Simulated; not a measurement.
## ZnO4: competing structures

Theory: DFT PBE, scalar-relativistic, plane waves, PAW. All cells share a 420 eV cutoff and Γ-centred k meshes spaced at most about 0.3 Å⁻¹ (about 0.25 or finer for metals, 2π included). Spin is collinear in cells that carry moments; the others ran without spin or lost their moments.

Energies over the elements count from the elements' standard structures at the same level (O₂ as a molecule), with no fitted energy shifts.

All energies are static (0 K, no zero-point motion). Larger cells and other orderings weren't all tried, so the list isn't exhaustive. For metals, differences of a few meV/atom aren't resolved. No dispersion correction is applied, so the spacing and binding between layers, chains or molecules are poorly described (P2_1/c, P4_2/mnm, I4/mmm at 16.9 Å³/atom, P-3m1, I4/mmm at 11.2 Å³/atom and others), and this can change margins and order among such cells. Kohn–Sham gaps at this level usually fall short of measured ones. A magnetic state wasn't ruled out in cells without spin, among them Fdd2, P4_2/mnm. Another magnetic order may lie lower.

Invented guesses were relaxed alike, and ends that match in structure, energy and magnetic state were merged. ΔE counts from the first row. Coordination counts O atoms around Zn (those within 1.25 times the shortest such distance or 1.15 times the sum of covalent radii, 1.27 where that leaves under three; a plus sign parts nearer from farther groups; the shortest distance is added where it exceeds 1.18 times the sum of covalent radii). The ends were matched against large subsets of the Crystallography Open Database and the Materials Project, so a missing match doesn't prove that a structure is unreported.

```tsv
#	reached from	type and space group	atoms	Å³/atom	coordination	ΔE (meV/atom)	gap on mesh (eV)	moments	in databases
1	a cell proposed by chemical analogy	P2_1/c (No. 14)	10	13.8	Zn 4	0	0.00	parallel, 0.5 μB	no match
2	PdF4 type (Fdd2)	Fdd2 (No. 43)	10	10.6	Zn 6	91	0.00	none	no match
3	a cell proposed by chemical analogy	P4_2/mnm (No. 136)	10	12.7	Zn 4	187	0.00	none	no match
4	Ni4Mo type (I4/m), changed on relaxing	I4/mmm (No. 139)	5	16.9	Zn 8	1083	0.37	parallel, 0.4 μB	no match
5	ordered vacancies on the cation sites of cadmium iodide	P-3m1 (No. 164)	5	12.9	Zn 6	1140	0.00	parallel, 1.4 μB	no match
6	SnF4 type (I4/mmm)	I4/mmm (No. 139)	5	11.2	Zn 6	1147	0.00	parallel, 1.3 μB	no match
7	OsCl4 type (Cmmm)	Cmmm (No. 65)	5	12.1	Zn 6	1161	0.00	parallel, 1.3 μB	no match
8	Hg4Pt type (Im-3m)	Im-3m (No. 229)	5	11.8	Zn 8	1173	0.00	parallel, 1.4 μB	no match
9	random cell	Pm-3m (No. 221)	5	9.2	Zn 12+8 from 2.5 Å	1208	0.00	none	no match
10	random cell	P-6m2 (No. 187)	5	13.0	Zn 6	1361	0.00	parallel, 0.8 μB	no match
```

The lowest: Space group P2_1/c (No. 14), monoclinic, a = 6.134 Å, b = 4.843 Å, c = 4.831 Å, β = 106.5°. Zn has 4 O at 1.99–2.00 Å; around O on its first site lie 1 O at 1.46 Å and 2 Zn at 1.99–2.00 Å; around O on its second site lies 1 O at 1.23 Å. Its energy over the elements is −0.31 eV/atom. A negative formation energy is needed for stability but isn't enough: competing phases decide. An observed structure of this formula, if there is one, may be missing.

```cif
data_structure
_symmetry_space_group_name_H-M 'P2_1/c'
_symmetry_Int_Tables_number 14
_cell_length_a 6.1343
_cell_length_b 4.8429
_cell_length_c 4.8306
_cell_angle_alpha 90.000
_cell_angle_beta 106.466
_cell_angle_gamma 90.000
_cell_volume 137.62
loop_
_atom_site_label
_atom_site_type_symbol
_atom_site_symmetry_multiplicity
_atom_site_Wyckoff_symbol
_atom_site_fract_x
_atom_site_fract_y
_atom_site_fract_z
_atom_site_occupancy
Zn1 Zn 2 a 0.00000 0.50000 0.50000 1
O1 O 4 e 0.03262 0.89770 0.40884 1
O2 O 4 e 0.44742 0.07270 0.06381 1
```

The second: Space group Fdd2 (No. 43), orthorhombic, a = 9.201 Å, b = 11.294 Å, c = 4.068 Å. Around Zn lie 4 O at 2.07–2.10 Å and 2 O at 2.28 Å; O on its first site has 1 O at 1.32 Å and 1 Zn at 2.07 Å; O on its second site is surrounded by 1 O at 1.32 Å, 1 Zn at 2.10 Å and 1 Zn at 2.28 Å. Counting O atoms around Zn, the first has Zn 4 and the second has Zn 6. The first and the second both hold O–O pairs. Cells relaxed within their symmetry can be saddle points. Some structure types and database cells were kept out of the candidates from the start, so a known form may be missing.
